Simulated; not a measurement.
This run works on a proposed trial structure, not on a known crystal.

Input and command of a plane-wave DFT calculation:

```yaml
crystal:
  lattice:
    - [1.8171589313, 1.0491371981, 9.6696906857]
    - [-1.8171589313, 1.0491371981, 9.6696906857]
    - [0.0, -2.0982743962, 9.6696906857]
  atoms:
    - { symbol: Ti, position: [0.6119413465, 0.6119413465, 0.6119413465] }
    - { symbol: Ti, position: [0.3880586535, 0.3880586535, 0.3880586535] }
    - { symbol: Se, position: [0.2282392896, 0.2282392896, 0.2282392896] }
    - { symbol: Se, position: [0.7717607104, 0.7717607104, 0.7717607104] }
    - { symbol: Se, position: [0.0, 0.0, 0.0] }
basis:
  ecutwfc: 420
kpoints:
  mp_grid: { grid: [12, 12, 12] }
hamiltonian:
  xc: pbe
scf:
  occupations: { method: gaussian, width: 0.1 }
output:
  forces: true
  stress: true
  eigenvalues: true
  write_density: true
  write_potential: true
  elf: true
  volumetric_format: npy
relax:
  adjacent_minimum: "off"
  f_tol: 0.01
  max_steps: 80
  cell: { stress_tol: 0.05 }
```

```bash
dft run input.yaml --threads 1 --pin off --max-ram 2560MiB --backend cpu --events-out ev --progress --plain --runs-dir out
```

Processor: Intel(R) Xeon(R) Processor @ 2.70GHz, 1 thread, on a host shared with other jobs.

Q: How long does it run, and how much memory does it take?

A: About 4.7 min, peak memory 0.9 GiB. It solves 44 bands at 189 k points (after reduction by symmetry) with about 2139 plane waves (on the last cell), in 33 SCF iterations over 6 ionic steps.
